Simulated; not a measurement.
# Ir: computed property card

Ir:
```yaml
crystal:
  lattice:
    - [-1.53783, 1.53783, 1.53783]
    - [1.53783, -1.53783, 1.53783]
    - [1.53783, 1.53783, -1.53783]
  atoms:
    - { symbol: Ir, position: [0.00000, 0.00000, 0.00000] }
```

Space group Im-3m (No. 229), bcc (W type); conventional cell a = b = c = 3.0757 Å, α = β = γ = 90.00°.

Method: DFT-PBEsol with PAW potentials. The cell and atoms are relaxed at this level. Other levels are named where they apply.

### Cell and energy

| Quantity | Value |
|---|---|
| Volume per atom | 14.55 Å³ |
| Density | 21.94 g/cm³ |

### Electronic structure

| Property | Value |
|---|---|
| Electronic character | metallic (no gap) |
| Density of states at the Fermi level | 3.4 states/eV per atom (mean over ±0.08 eV) |
| Gap with spin–orbit coupling | none (metallic) |

### Mechanics

| Property | Result |
|---|---|
| Bulk modulus (Birch–Murnaghan fit) | 343 GPa |
| Pressure derivative B′ | 5.0 |
| Elastic constants (relaxed ions, GPa) | C11 = -70.9, C12 = 553, C44 = 184 |
| Mechanical stability | unstable (C has a negative eigenvalue) |

The start of the workflow was typed in or built on a structure type; neither database checked (COD, Materials Project) lists it. It is not the phase usual at ambient conditions (space group No. 225). Symmetry was held in the PBEsol relaxation. The run is not spin-polarised. As this level gives no gap, shear constants depend on the k-mesh and smearing (Fermi–Dirac, 0.1 eV here). On the denser mesh and wider smearing of the elastic run this cell carries a stress of 0.6 GPa. Spin–orbit coupling is left out wherever it is not named.

Potentials: the earlier of the program's two PAW sets. The files were generated under PBE; for other functionals the program regenerates the frozen cores, and for LDA and PBEsol the local potential too.
